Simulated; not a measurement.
## Notes on ZrIn

```yaml
crystal:
  lattice:
    - [3.68998, -0.07822, 0.08231]
    - [1.95416, -5.15717, 0.03765]
    - [-0.30563, -0.00933, -13.57720]
  atoms:
    - { symbol: Zr, position: [0.06414, 0.85813, 0.88935] }
    - { symbol: Zr, position: [0.93158, 0.14918, 0.38976] }
    - { symbol: Zr, position: [0.94032, 0.13034, 0.11242] }
    - { symbol: Zr, position: [0.06835, 0.86536, 0.60686] }
    - { symbol: Zr, position: [0.41701, 0.21483, 0.74807] }
    - { symbol: Zr, position: [0.60721, 0.78428, 0.24682] }
    - { symbol: In, position: [0.68511, 0.63741, 0.75091] }
    - { symbol: In, position: [0.31007, 0.35372, 0.24796] }
    - { symbol: In, position: [0.64902, 0.71788, 0.45007] }
    - { symbol: In, position: [0.36116, 0.28019, 0.95221] }
    - { symbol: In, position: [0.34519, 0.28609, 0.55013] }
    - { symbol: In, position: [0.62436, 0.71684, 0.04628] }
```

Level: revPBE, no spin polarisation; 420 eV; 5×4×2 (shifted by 0.5, 0, 0.5 steps) mesh; cold occupations (width 0.0147 eV); the program, fixed geometry.

(1) What is the formation energy?

(2) What do density and ELF say about some of the short contacts?

(3) What happens at the Fermi level?

(4) Which atom feels the largest force, and which way?

Origin: a cell with some sites substituted, so it need not be a known compound. Caveats: many states at the Fermi level without spin polarisation, so a magnetic state may lie lower; the k mesh is coarse if the cell is a metal; atoms or cell far from equilibrium; forces of this functional can be a tenth off on these datasets.

## Answers

(1) 0.31 eV an atom against the elements' usual phases (free molecules for gases, crystals otherwise, with no correction for O₂ or N₂), so at this geometry it isn't bound against them. Relaxing would lower it.

(2) Zr–In at 2.71 Å: least valence density 0.34 e/Å³ and ELF 0.30 there. Zr–Zr at 3.04 Å: least valence density 0.21 e/Å³ and ELF 0.21 there. In–In at 3.05 Å: least valence density 0.21 e/Å³ and ELF 0.39 there. Both are smooth PAW fields, read partly inside the augmentation spheres.

(3) It is a metal, with about 16 states/eV a cell as the mean within 0.25 eV of the Fermi level, mostly Zr d (69 %) and In p (24 %).

(4) The largest is on In12: 1.60 eV/Å, components (0.84, 1.28, 0.49). It makes 114° with the line to a nearest neighbour, Zr6 at 2.74 Å.

Run time: the run behind this (12 atoms in its input) needed 31 s on 2 threads (processor not recorded). The program was a development build.
